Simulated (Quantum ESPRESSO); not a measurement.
```
CELL_PARAMETERS angstrom
      3.02599     1.74706     5.74082
     -3.02599     1.74706     5.74082
      0.00000    -3.49412     5.74082
ATOMIC_POSITIONS crystal
  Rb 0.00000 0.00000 0.00000
  Rb 0.50000 0.50000 0.50000
  N  0.75000 0.75000 0.75000
  N  0.25000 0.25000 0.25000
  O  0.95816 0.75000 0.54184
  O  0.04184 0.25000 0.45816
  O  0.54184 0.95816 0.75000
  O  0.45816 0.04184 0.25000
  O  0.75000 0.54184 0.95816
  O  0.25000 0.45816 0.04184
```
The cell comes from the Materials Project (a computed structure). It is RbNO3 in R-3c; whether this form has been observed was not checked. Stability against distortions was not tested.

A lattice sum over point charges, one formal value an element (Rb +1, N +5, O -2), with no Sternheimer factor, costs far less than a self-consistent run. Taken along the main axis of each site's self-consistent tensor, it gives:

| site | V along that axis, point charges (a.u.) |
|---|---|
| Rb (atoms 1, 2) | 0.004 |

**Question.** How do the values of a PBE PAW density (pw.x of a modified build of Quantum ESPRESSO, JTH datasets) with the all-electron reconstruction of Petrilli and co-workers compare?

**Answer.** 
| site | Vzz, PAW (a.u.) | PAW over point charges |
|---|---|---|
| Rb | 0.268 | 71 |
  Cores are frozen. Against all-electron runs on small test molecules, this scheme's |Vzz| missed by −2 to +6 % on O. Rb had no test against all-electron runs.
